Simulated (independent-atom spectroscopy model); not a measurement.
**Angle-resolved photoemission from 5.6 nm Be on Si**

Model calculation of the angle-resolved photoelectron peak ratio of a uniform film on a substrate, with effective attenuation lengths from TPP-2M inelastic mean free paths (nominal band gaps) corrected for elastic scattering by the single-scattering albedo, Dirac-Hartree-Slater cross sections, magic-angle geometry in the dipole approximation. Angles are from the surface normal. Film Be (1.68 g/cm³) on Si (2.33 g/cm³), photon energy 1253.6 eV, peaks Be 1s (film) and Si 2s (substrate).

Attenuation lengths: 2.67 nm for the film peak in the film, 2.60 nm for the substrate peak in the film and 2.33 nm in the substrate.

The ratio is R = R∞·[1 − exp(−d/(L_f cos θ))]/exp(−d/(L_s cos θ)), with L_f and L_s the first two lengths and R∞ = 0.5967 the ratio of the bulk signals, which holds the third.

```tsv
emission angle (°)	film/substrate ratio
0	4.51
10	4.69
20	5.28
30	6.55
40	9.30
45	11.9
50	16.4
55	24.9
```
